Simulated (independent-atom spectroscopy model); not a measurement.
## Photoelectron survey of PrCl₃

Material: PrCl₃, density 3.92 g/cm³ (from a DFT-relaxed cell). Simulated survey. Each area is atoms × Dirac-Hartree-Slater cross section × dipole angular factor (unpolarised light) × TPP-2M mean free path, with flat transmission and tabulated elemental binding energies, so there are no chemical shifts. The TPP-2M gap parameter is set to 0, which shortens the paths if the solid is an insulator. Listed are full shells bound by more than 14 eV, with kinetic energy above 150 eV and area above 1 % of the strongest (a doublet is listed only if both partners pass the cuts on binding and kinetic energy, and then whole if its stronger partner passes 1 %); Auger lines and the 2s levels of N, O and F are left out, and shallow levels are bands in real solids.

Conditions: photon energy 1253.6 eV, 60° between source and analyser.

```
binding energy (eV)  assignment  relative intensity
               18.0       Cl 3s                 4.4
               22.3       Pr 5p                 5.1
               37.4       Pr 5s                 1.8
              115.1       Pr 4d                56.4
              200.0    Cl 2p3/2                36.1
              202.0    Cl 2p1/2                18.5
              217.6    Pr 4p3/2                20.5
              236.3    Pr 4p1/2                 9.5
              270.0       Cl 2s                34.5
              304.5       Pr 4s                 7.9
              928.8    Pr 3d5/2               100.0
              948.3    Pr 3d3/2                65.5
```

Q: How do the shares of the listed intensity compare with the atomic fractions?

A: Pr: 74.0 % of the intensity, 25.0 % of the atoms; Cl: 26.0 % of the intensity, 75.0 % of the atoms. Subshell cross sections and mean free paths differ from peak to peak.
